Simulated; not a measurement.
# AlB2-type RaGe₂

Computed with an electronic-structure code (plane waves, PAW, 600 eV cutoff): PBE, scalar-relativistic, no spin polarisation, Γ-centred 8×8×8 mesh, 0.05 eV Gaussian smearing. The datasets are the program's generated set soft_2.

```cif
data_structure
_symmetry_space_group_name_H-M 'P6/mmm'
_symmetry_Int_Tables_number 191
_cell_length_a 4.5973
_cell_length_b 4.5973
_cell_length_c 5.0665
_cell_angle_alpha 90.000
_cell_angle_beta 90.000
_cell_angle_gamma 120.000
_cell_volume 92.73
loop_
_atom_site_label
_atom_site_type_symbol
_atom_site_symmetry_multiplicity
_atom_site_Wyckoff_symbol
_atom_site_fract_x
_atom_site_fract_y
_atom_site_fract_z
_atom_site_occupancy
Ra1 Ra 1 a 0.00000 0.00000 0.00000 1
Ge1 Ge 2 d 0.33333 0.66667 0.50000 1
```

The cell came from substitution into a structure type; whether the compound takes it is for experiment to say.

The cell above was scaled in volume, and shape and atoms were relaxed at each volume within its symmetry. Energies are counted from the cell above.

The cell is relaxed to zero pressure at this level.

| V (Å³/atom) | ΔE (meV/atom) | P from the stress (GPa) |
| --- | --- | --- |
| 29.211 | 11.75 | 2.22 |
| 29.675 | 6.21 | 1.57 |
| 30.293 | 1.58 | 0.76 |
| 30.912 | 0.00 | 0.00 |
| 31.530 | 1.30 | -0.70 |
| 32.148 | 5.21 | -1.33 |
| 33.075 | 15.47 | -2.16 |
| 34.003 | 30.07 | -2.86 |

Do the energies and the pressures agree? Compare −ΔE/ΔV between neighbouring points (1 meV/Å³ = 0.1602 GPa) with the mean of their pressures.

| interval (Å³/atom) | −ΔE/ΔV (GPa) | mean P (GPa) |
| --- | --- | --- |
| 29.21 to 29.68 | 1.9 | 1.9 |
| 29.68 to 30.29 | 1.2 | 1.2 |
| 30.29 to 30.91 | 0.4 | 0.4 |
| 30.91 to 31.53 | -0.3 | -0.4 |
| 31.53 to 32.15 | -1.0 | -1.0 |
| 32.15 to 33.08 | -1.8 | -1.7 |
| 33.08 to 34.00 | -2.5 | -2.5 |
They differ by 0.03 GPa at most.

What do the two routes give for V0, B0 and B0′?

A third-order Birch–Murnaghan fit of the energies: V0 = 30.92 Å³/atom, B0 = 36 GPa, B0′ = 3.7. A polynomial of P in ln V, with B = −dP/d ln V at P = 0: V0 = 30.91 Å³/atom, B0 = 36 GPa, B0′ = 3.2. B0′ isn't converged to its last digit.

B0·V0 = 36.4 GPa × 30.92 Å³ = 7.03 eV/atom sets the scale: near the minimum ΔE ≈ ½ B0 V0 x², with x = V/V0 − 1, and a pressure of 0.4 GPa squeezes the volume by about 1 %. At the ends of the curve: x = −5.5 % predicts 10.8 meV/atom and the run gives 11.7; x = +10.0 % predicts 34.9 meV/atom and the run gives 30.1. The lopsidedness is anharmonic: atoms resist being pushed together more than being pulled apart.

For elements this heavy, spin–orbit coupling would shift levels and gaps; it isn't included here. The run is a metal.

Wall time of the runs with 3 atoms in the input, where recorded: PBE fixed-volume relaxation (7 runs), 7.1 to 14 s each; PBE single point, 21 s. They ran on 2 threads of Intel Xeon 6975P-C (Granite Rapids). Launch command: `dft run input.yaml --threads 2 --pin off --max-ram 3072MiB --backend cpu --events-out ev --progress --plain --runs-dir out`. The times give a sense of scale, and aren't a controlled comparison. The hosts were shared, so the times are rough. The program was a development build.
